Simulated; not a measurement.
**BiO4: a first pass over candidate cells**

The calculation used an electronic-structure code, DFT PBE, scalar-relativistic, plane waves, PAW. The screen uses 420 eV, coarse Γ-centred meshes (up to 0.6 Å⁻¹ on the start cell), Gaussian smearing of 0.2 eV, tolerances of 0.08 eV/Å and 0.8 GPa and 16 steps at most, with the symmetry of each start kept. No spin polarisation. Energies are free energies per atom, good to about 0.1 eV/atom between metallic cells, end volumes are rough, and groups of ends are read at 0.1 Å.

The candidates are structure types from databases with the species swapped, cells proposed by chemical analogy and random cells on Wyckoff sites, with guessed sizes.

| # | made from | sites | V start (Å³/atom) |
| --- | --- | --- | --- |
| 1 | Ni4Mo cell (I4/m) | Bi 2a; O 8h | 13.5 |
| 2 | random sites (P6_3/mmc) | Bi 2c; O 6h, 2d | 13.7 |
| 3 | random sites (Cmmm) | Bi 2a; O 4i, 2d, 2c | 14.8 |
| 4 | OsCl4 cell (Cmmm) | Bi 2a; O 4j, 4g | 12.2 |
| 5 | OsO4 cell (C2) | Bi 2a; O 4c, 4c | 17.9 |
| 6 | SnF4 cell (I4/mmm) | Bi 2a; O 4e, 4c | 11.8 |
| 7 | random sites (P-62m) | Bi 2c; O 4h, 3f, 1a | 16.1 |
| 8 | random sites (Pm-3m) | Bi 1a; O 3c, 1b | 15.7 |
| 9 | random sites (P4/m) | Bi 1d; O 4j | 16.6 |
| 10 | VF4 cell (Pbam) | Bi 2a; O 4g, 4h | 14.1 |
| 11 | random sites (P-1) | Bi 1b; O 1h, 2i, 1c | 15.9 |
| 12 | random sites (Immm) | Bi 2c; O 8n | 13.5 |
| 13 | PtPb4 cell (P4/nbm) | Bi 2a; O 8m | 13.3 |
| 14 | OsO4 cell (C2/c) | Bi 4e; O 8f, 8f | 17.9 |
| 15 | random sites (Imma) | Bi 4d; O 16j | 15.8 |
| 16 | random sites (Pbam) | Bi 2c; O 8i | 14.3 |
| 17 | random sites (Fm-3m) | Bi 8c; O 24e, 4a, 4b | 15.3 |
| 18 | random sites (P-3m1) | Bi 1a; O 2d, 2c | 15.5 |
| 19 | LaZn4 cell (Cmcm) | Bi 4c; O 4c, 4c, 8e | 15.0 |
| 20 | random sites (P-62m) | Bi 1b; O 3g, 1a | 15.3 |
| 21 | proposed by analogy (I-43m) | Bi 2a; O 8c | 12.8 |
| 22 | random sites (P-6m2) | Bi 1b; O 2h, 2g | 12.9 |
| 23 | random sites (I4_1/amd) | Bi 4b; O 16f | 14.9 |
| 24 | random sites (Pm-3m) | Bi 1a; O 3d, 1b | 13.3 |
| 25 | GeF4 cell (I-43m) | Bi 2a; O 8c | 16.9 |
| 26 | proposed by analogy (P-3m1) | Bi 1a; O 2c, 2d | 12.8 |
| 27 | random sites (P4mm) | Bi 2c; O 8g | 16.3 |
| 28 | proposed by analogy (I4/mmm) | Bi 2a; O 4e, 4c | 12.9 |
| 29 | proposed by analogy (I4/mmm) | Bi 2a; O 8g | 12.8 |
| 30 | random sites (R-3m) | Bi 3b; O 3a, 9e | 16.6 |
| 31 | random sites (P4/m) | Bi 2g; O 4k, 4i | 13.8 |
| 32 | random sites (I422) | Bi 2b, 2a; O 16k | 16.4 |
| 33 | CrB4 cell (Immm) | Bi 2a; O 8l | 11.6 |
| 34 | SnI4 cell (P-43m) | Bi 1a; O 4e | 14.7 |
| 35 | Ti4Pd cell (I4/mmm) | Bi 2a; O 4e, 4e | 15.7 |
| 36 | VF4 cell (C2/m) | Bi 2a; O 4g, 4i | 14.4 |
| 37 | random sites (Im-3m) | Bi 2a; O 8c | 13.9 |

Q: What does the screen give?

A: The lowest end has space group I4/mmm (No. 139) and 14.1 Å³/atom; only candidate 29 reaches it. The lowest start before relaxing, candidate 26, ends close behind. 5 other ends lie within 0.1 eV/atom of it, so the top isn't resolved yet.

| # | E start (eV/atom) | E end (eV/atom) | end group | V end (Å³/atom) | finished | same end as |
| --- | --- | --- | --- | --- | --- | --- |
| 29 | 0.55 | 0.00 | I4/mmm | 14.1 | yes | - |
| 13 | 0.88 | 0.01 | P4/nbm | 14.5 | stopped early | - |
| 26 | 0.37 | 0.03 | P-3m1 | 19.0 | yes | - |
| 18 | 1.80 | 0.09 | P-3m1 | 15.4 | stopped early | - |
| 9 | 1.37 | 0.09 | P4/m | 14.9 | yes | - |
| 16 | 4.79 | 0.10 | Pbam | 12.5 | stopped early | - |
| 32 | 0.91 | 0.12 | I4/mcm | 14.3 | yes | - |
| 5 | 2.91 | 0.12 | C2 | 13.7 | stopped early | - |
| 14 | 1.81 | 0.14 | C2/c | 14.0 | stopped early | - |
| 10 | 1.41 | 0.15 | Pbam | 16.0 | stopped early | - |
| 23 | 1.14 | 0.18 | I4_1/amd | 27.1 | yes | - |
| 33 | 1.12 | 0.19 | Immm | 15.8 | yes | - |
| 27 | 1.10 | 0.20 | P4/mmm | 17.1 | yes | - |
| 19 | 1.65 | 0.20 | Cmcm | 14.8 | stopped early | - |
| 12 | 1.47 | 0.22 | Immm | 13.5 | yes | - |
| 15 | 0.91 | 0.34 | Imma | 17.0 | yes | - |
| 36 | 1.40 | 0.36 | Cmmm | 12.6 | stopped early | - |
| 7 | 2.86 | 0.45 | P-62m | 20.3 | yes | - |
| 3 | 3.12 | 0.54 | Cmmm | 14.6 | stopped early | - |
| 4 | 1.81 | 0.54 | Cmmm | 11.7 | stopped early | - |
| 11 | 1.46 | 0.57 | P-1 | 14.2 | stopped early | - |
| 8 | 1.19 | 0.61 | Pm-3m | 10.5 | yes | - |
| 22 | 1.93 | 0.61 | P-6m2 | 17.2 | yes | - |
| 17 | 1.14 | 0.62 | Pm-3m | 10.7 | yes | 8 |
| 1 | 1.26 | 0.74 | I4/m | 10.6 | stopped early | - |
| 20 | 2.17 | 0.76 | P6/mmm | 14.4 | yes | - |
| 2 | 0.93 | 0.80 | P6_3/mmc | 12.8 | yes | - |
| 6 | 1.42 | 0.83 | I4/mmm | 12.5 | yes | - |
| 28 | 0.98 | 0.83 | I4/mmm | 12.5 | yes | 6 |
| 21 | 1.12 | 0.83 | Im-3m | 13.3 | yes | - |
| 25 | 2.90 | 0.84 | Im-3m | 13.5 | yes | 21 |
| 37 | 0.85 | 0.84 | Im-3m | 13.5 | yes | 21 |
| 24 | 1.07 | 1.03 | Pm-3m | 14.5 | yes | - |
| 30 | 1.22 | 1.04 | R-3m | 14.2 | stopped early | - |
| 34 | 1.59 | 1.05 | P-43m | 14.5 | yes | - |
| 31 | 2.09 | 1.08 | P4/m | 17.5 | yes | - |
| 35 | 2.17 | 1.10 | I4/mmm | 15.6 | yes | - |

Energies count from the lowest end; groups are read at 0.1 Å. Cells stopped early, at the step cap or the time limit, are upper bounds. Ends are matched loosely, so a merged end can be a slightly distorted copy, and ends listed apart can be strained forms of one structure.

No dispersion correction is applied, so the spacing and binding between layers, chains or molecules are poorly described (P-3m1), and this can change margins and order among such cells. These runs have no spin–orbit coupling, which can matter for Bi. A magnetic state wasn't ruled out in cells without spin, among them I4/mmm, P-3m1, P4/m. The runs shown took about 16 CPU minutes on Intel(R) Xeon(R) 6975P-C (Granite Rapids), a shared host. Some candidate types were left out of the draw beforehand, so a known form may be missing.
